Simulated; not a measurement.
GaN (P6_3mc), relaxed with LDA (plane waves, PAW): a = b = 3.1507 Å, c = 15.4279 Å, α = β = 90.00°, γ = 120.00°.

| Quantity | Value |
|---|---|
| gap (eV) | 2.01 |
| B₀ by P(V) fit (GPa) | 202 |

The same phase is relaxed and computed with HSE06 in the same code. What are the cell and these values now?

a = b = 3.1819 Å, c = 15.5641 Å, α = β = 90.00°, γ = 120.00°.

- gap (eV): 3.06
- B₀ by P(V) fit (GPa): 198

Not the usual ambient phase: GaN, P6_3mc (Pearson symbol hP12). All cells were relaxed under the symmetry of their starts (and spin orders); stability against distortions was not tested throughout. Spin–orbit coupling is left out wherever it is not named.

Potentials: the later of the program's two PAW sets.

The program is a plane-wave DFT code.
